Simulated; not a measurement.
Energy ranking of PrTaH₂ structures

Computed with DFT PBE, scalar-relativistic, plane waves, PAW, and for the lanthanide a 4f-in-core norm-conserving potential. Settings: cutoff 660 eV, Γ-centred meshes spaced at most about 0.3 Å⁻¹, and about 0.25 Å⁻¹ or finer for metals (2π included), Gaussian smearing. No spin polarisation.

Energies over the elements count from the elements' standard structures at the same level (H₂ as a molecule), with no fitted energy shifts.

Temperature and zero-point effects are left out. Only the structures computed here compete, so a lower one can exist. These runs have no spin–orbit coupling, which can matter for Ta. With hydrogen, zero-point motion can shift formation energies by some tens of meV/atom.

Invented guesses were relaxed alike, and ends that match in structure were merged. ΔE counts from the first row. Coordination counts H atoms around Pr and Ta (those within 1.25 times the shortest such distance or 1.15 times the sum of covalent radii, 1.27 where that leaves under three; a plus sign parts nearer from farther groups; the shortest distance is added where it exceeds 1.18 times the sum of covalent radii). The ends were matched against large subsets of the Crystallography Open Database and the Materials Project, so a missing match doesn't prove that a structure is unreported.

```
#                             reached from  type and space group  atoms  Å³/atom             coordination  ΔE (meV/atom)  gap on mesh (eV)  in databases
1  GdNiC2 type (Amm2), changed on relaxing      P4/mmm (No. 123)      4     14.1               Pr 8, Ta 4              0              0.00      no match
2                      NaCrS2 type (P-3m1)       P-3m1 (No. 164)      4     14.0               Pr 6, Ta 6            137              0.00      no match
3                              random cell        P6mm (No. 183)      4     14.9  Pr 6+6 from 3.4 Å, Ta 6            235              0.00      no match
4                    TlInTe2 type (I4/mcm)      I4/mcm (No. 140)      8     14.9               Pr 8, Ta 4            307              0.00      no match
5                    Tb2ZnAg type (P4/mmm)      P4/mmm (No. 123)      4     13.7               Pr 8, Ta 8            522              0.00      no match
6                              random cell      P6/mmm (No. 191)      4     17.3               Pr 2, Ta 2            637              0.00      no match
```

The lowest: Space group P4/mmm (No. 123), tetragonal, a = 3.942 Å, c = 3.616 Å. Around Pr lie 8 H at 2.67 Å and 8 Ta at 3.32 Å; around Ta lie 4 H at 1.97 Å and 8 Pr at 3.32 Å; H is surrounded by 2 Ta at 1.97 Å and 4 Pr at 2.67 Å. Its energy over the elements is +0.05 eV/atom. The separate elements lie lower, so it is unstable against them. An observed structure of this formula, if there is one, may be missing.

```cif
data_structure
_symmetry_space_group_name_H-M 'P4/mmm'
_symmetry_Int_Tables_number 123
_cell_length_a 3.9423
_cell_length_b 3.9423
_cell_length_c 3.6162
_cell_angle_alpha 90.000
_cell_angle_beta 90.000
_cell_angle_gamma 90.000
_cell_volume 56.20
loop_
_atom_site_label
_atom_site_type_symbol
_atom_site_symmetry_multiplicity
_atom_site_Wyckoff_symbol
_atom_site_fract_x
_atom_site_fract_y
_atom_site_fract_z
_atom_site_occupancy
Pr1 Pr 1 c 0.50000 0.50000 0.00000 1
Ta1 Ta 1 b 0.00000 0.00000 0.50000 1
H1 H 2 e 0.00000 0.50000 0.50000 1
```

The second: Space group P-3m1 (No. 164), trigonal, a = 3.212 Å, c = 6.283 Å. Around Pr lie 6 H at 2.96 Å, 2 Ta at 3.14 Å and 6 Pr at 3.21 Å; around Ta lie 6 H at 2.04 Å and 2 Pr at 3.14 Å; around H lie 3 Ta at 2.04 Å, 3 H at 2.50 Å and 3 Pr at 2.96 Å. Counting H atoms around Pr and Ta, the first has Pr 8, Ta 4 and the second has Pr 6, Ta 6. Cells relaxed within their symmetry can be saddle points.

```cif
data_structure
_symmetry_space_group_name_H-M 'P 1'
_symmetry_Int_Tables_number 1
_cell_length_a 3.2117
_cell_length_b 3.2117
_cell_length_c 6.2827
_cell_angle_alpha 90.000
_cell_angle_beta 90.000
_cell_angle_gamma 120.000
_cell_volume 56.12
loop_
_atom_site_label
_atom_site_type_symbol
_atom_site_fract_x
_atom_site_fract_y
_atom_site_fract_z
_atom_site_occupancy
Pr1 Pr 0.00000 0.00000 0.50000 1
Ta1 Ta 0.00000 0.00000 0.00000 1
H1 H 0.33333 0.66667 0.86644 1
H2 H 0.66667 0.33333 0.13356 1
```

Some types were kept out of the candidates beforehand, so the set may lack a known form.

The lanthanide is trivalent by construction, without f bands, f moments or other valences. The reference runs of the other elements, and any phases without the lanthanide, used 420 eV, which shifts energies against them by under 10 meV/atom. The lanthanide's reference is the lowest of its hcp, dhcp and fcc cells.
